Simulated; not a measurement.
A run. Input:

Input:
```yaml
crystal:
  lattice:
    - [4.1110467582, 0.0, 0.0]
    - [-2.0555233791, 3.5602709287, 0.0]
    - [0.0, 0.0, 6.7530700335]
  atoms:
    - { symbol: In, position: [0.6666666667, 0.3333333333, 0.5003223126] }
    - { symbol: In, position: [0.3333333333, 0.6666666667, 0.0003223126] }
    - { symbol: P, position: [0.6666666667, 0.3333333333, 0.8746776874] }
    - { symbol: P, position: [0.3333333333, 0.6666666667, 0.3746776874] }
kpoints:
  mp_grid: { grid: [8, 8, 4] }
  band_path:
    path:
      - [[0.0, 0.0, 0.0], [0.5, 0.0, 0.0], [0.3333333333, 0.3333333333, 0.0], [0.0, 0.0, 0.0], [0.0, 0.0, 0.5], [0.5, 0.0, 0.5], [0.3333333333, 0.3333333333, 0.5], [0.0, 0.0, 0.5]]  # Γ-M-K-Γ-A-L-H-A
      - [[0.5, 0.0, 0.5], [0.5, 0.0, 0.0]]  # L-M
      - [[0.3333333333, 0.3333333333, 0.5], [0.3333333333, 0.3333333333, 0.0]]  # H-K
      - [VBM, CBM]
    npoints: 12
basis: { xc_grid: 2 }
hamiltonian:
  xc: lda
  pseudopotentials: { kind: paw }
scf:
  n_extra_bands: 8
  convergence: { dr2_threshold: 0.0000000001 }
  occupations: { method: fixed }
checkpoint: { write: static.run }
output:
  forces: true
  stress: true
  eigenvalues: true
  cutoff_correction: 700 eV
  dos:
    e_range: [-15.0, 12.0]
    de: 0.05
    nscf_kmesh: { grid: [12, 12, 6] }
    projected: { site_lists: { cell: [In, P] } }
```

Output (shortened):

```
Pseudopotential: In, paw, valence charge 13
Pseudopotential: P, paw, valence charge 5
Functional definition: SPW92
Crystal: 4 atoms, lattice volume = 98.841 Å³
Basis set: ecut = 420 eV, 1919 PW (Γ), exchange–correlation on 60×60×96 points (8 copies of the dense FFT grid, shifted against one another)
Bands: 26, of which v1, the nominal top of the filled ones, is band 18 counted from 1 (17 counted from 0)
Symmetry: 12 space group operations
Space group: P63mc (ITA 186), of the structure as read, at distance tolerance 4.6e-5 Å
k-points: 30 of 256 (time reversal used)
SCF iter   1: F=—  HF=-12367.104168 eV  |F-HF|=—  |Δ(HF+E_count)|=         —  Δρ=8.27e-3  dr2=6.74e-2  ethr=1.77e-3  ⟨swp⟩=5.5  Hψ=3281  notcnv=0  defer=174
preconditioner: auto → Resta (q_TF=auto, 2.306 Å⁻¹)
SCF iter   2: F=—  HF=-12367.084864 eV  |F-HF|=—  |Δ(HF+E_count)|=   1.93e-2  Δρ=3.48e-3  dr2=1.14e-2  ethr=1.87e-4  ⟨swp⟩=2.1  Hψ=1179  notcnv=0  defer=179
SCF iter   3: F=—  HF=-12367.081517 eV  |F-HF|=—  |Δ(HF+E_count)|=   3.35e-3  Δρ=6.08e-4  dr2=3.39e-4  ethr=3.17e-5  ⟨swp⟩=3.9  Hψ=1403  notcnv=0  defer=178
SCF iter   4: F=—  HF=-12367.081499 eV  |F-HF|=—  |Δ(HF+E_count)|=   1.77e-5  Δρ=9.25e-5  dr2=1.38e-5  ethr=9.41e-7  ⟨swp⟩=2.6  Hψ=957  notcnv=0  defer=175
SCF iter   5: F=—  HF=-12367.081496 eV  |F-HF|=—  |Δ(HF+E_count)|=   2.80e-6  Δρ=4.25e-5  dr2=1.89e-6  ethr=3.82e-8  ⟨swp⟩=2.0  Hψ=1257  notcnv=0  defer=156
SCF iter   6: F=—  HF=-12367.081497 eV  |F-HF|=—  |Δ(HF+E_count)|=   9.78e-8  Δρ=7.53e-6  dr2=7.51e-8  ethr=5.24e-9  ⟨swp⟩=2.1  Hψ=1260  notcnv=0  defer=154
SCF iter   7: F=—  HF=-12367.081497 eV  |F-HF|=—  |Δ(HF+E_count)|=   2.25e-8  Δρ=1.85e-6  dr2=3.99e-9  ethr=2.09e-10  ⟨swp⟩=2.9  Hψ=1100  notcnv=0  defer=151
SCF iter   8: F=—  HF=-12367.081497 eV  |F-HF|=—  |Δ(HF+E_count)|=  6.84e-10  Δρ=3.19e-7  dr2=1.08e-10  ethr=1.11e-11  ⟨swp⟩=3.2  Hψ=1322  notcnv=0  defer=152
SCF iter   9: F=-12367.081497 eV  HF=-12367.081497 eV  |F-HF|=7.28e-12  |Δ(HF+E_count)|=  1.82e-12  Δρ=4.77e-8  dr2=2.26e-12  ethr=1.00e-12  ⟨swp⟩=13.3  Hψ=4689  notcnv=0
SCF 1 converged in 9 iterations: F = -12367.081497 eV  dr2 = 2.26e-12
NSCF: frozen V_eff on 28 k-points
NSCF: frozen V_eff on 28 k-points
NSCF: frozen V_eff on 28 k-points
NSCF: frozen V_eff on 4 k-points
NSCF: frozen V_eff on 3 k-points
NSCF: frozen V_eff on 3 k-points
NSCF: frozen V_eff on 3 k-points
NSCF: frozen V_eff on 3 k-points
NSCF: frozen V_eff on 3 k-points
NSCF: frozen V_eff on 3 k-points
NSCF: frozen V_eff on 124 k-points
NSCF: frozen V_eff on 76 k-points
SCF converged after 9 iterations
Free energy (F): -12367.081497 eV
Harris-Foulkes:  -12367.081497 eV  (|F-HF|=7.28e-12)
Internal energy: -12367.081497 eV  (E = F + TS)
E sigma→0 (E₀):  -12367.081497 eV
Estimated correction to a cutoff of 700 eV: -0.005121 eV
Fermi energy:    7.025423 eV
--- Per-component energies (eV) ---
  E_band       = -107.128154
  E_kinetic    = 630.017144
  E_local      = -2788.325232  (includes V_loc(G=0)·N_el)
  E_nonlocal   = 811.576395
  E_hartree    = 1094.799407
  E_xc         = -549.200801
  E_vxc        = -323.777076  (∫ρ·V_xc dr)
  E_paw        = -9112.843578  (= ΣΔE_a)
  E_vpaw       = -626.218289  (= ΣTr[D̂ρ^β])
  E_aug_tail   = 0.000058  (compensation charges beyond the density's cutoff)
  E_ewald      = -2453.908666
  E_core_change = 0.803776  (= ΣΔE_core)
  E_smearing   =  0.000000  (= −TS)
  E_closure    = 0.000000  (closes the sum)
  Σ components = -12367.081497   (vs F -12367.081497, Δ=0.00e0)
  [band-id]    e_kinetic+e_local+e_nonlocal+2·e_hartree+e_vxc+e_vpaw+e_augmentation_tail = -107.128185   (vs E_band -107.128154, Δ=-3.15e-5)
--- Forces (eV/Å), atoms counted from 1 ---
  atom   1  In     0.00000000     0.00000000    -0.00017766
  atom   2  In     0.00000000     0.00000000    -0.00017766
  atom   3  P      0.00000000     0.00000000     0.00017742
  atom   4  P      0.00000000     0.00000000     0.00017742
  max |Σ_I F_I| component: 4.87e-7 eV/Å
--- Stress (GPa, compression-positive) ---
        0.002208       0.000000       0.000000
        0.000000       0.002208       0.000000
        0.000000       0.000000      -0.003237
  P = ⅓ Tr σ = 0.0004 GPa (0.004 kbar)
--- Band table (eV; the first three rows and the last of 30) ---
  k-point 0: bands = ["-7.3705", "-7.2394", "-7.2315", "-7.2315", "-7.2073", "-7.2073", "-7.0927", "-7.0927", "-7.0555", "-7.0555", "-4.7171", "-2.8981", "1.0300", "5.9427", "5.9427", "6.9032", "7.0254", "7.0254", "7.6681", "8.1230", "10.8420", "10.8420", …
  k-point 1: bands = ["-7.3520", "-7.2595", "-7.2289", "-7.2289", "-7.2117", "-7.2117", "-7.0864", "-7.0864", "-7.0602", "-7.0602", "-4.5333", "-3.3101", "1.7629", "5.3163", "6.0757", "6.0757", "6.8335", "6.8335", "8.2849", "8.7680", "11.0080", "11.0080", …
  k-point 2: bands = ["-7.3065", "-7.3065", "-7.2211", "-7.2211", "-7.2211", "-7.2211", "-7.0725", "-7.0725", "-7.0725", "-7.0725", "-4.0155", "-4.0155", "3.3925", "3.3925", "6.4263", "6.4263", "6.4263", "6.4263", "8.7127", "8.7127", "11.4642", "11.4642", …
  k-point 29: bands = ["-7.3934", "-7.3934", "-7.1730", "-7.1730", "-7.1669", "-7.1669", "-7.0848", "-7.0848", "-7.0703", "-7.0703", "-2.3805", "-2.3805", "1.1320", "1.1320", "3.7567", "3.7567", "5.4516", "5.4516", "9.4074", "9.4074", "11.5379", "11.5379", …
```

Cost: about 40 core-seconds (a rough figure) on shared cores.

Space group P6_3mc (wurtzite). The first step of the workflow began from a Materials Project structure, measured or hypothetical; the Crystallography Open Database copy checked does not list it. It is not the phase usual at ambient conditions (space group No. 216). The LDA relaxation kept the symmetry of its start; of distortions, only those at the zone centre were tested. Scalar-relativistic: spin–orbit coupling is off unless named, which matters more the heavier the elements.

Potentials: the later of the program's two PAW sets.

The program is a plane-wave DFT code.
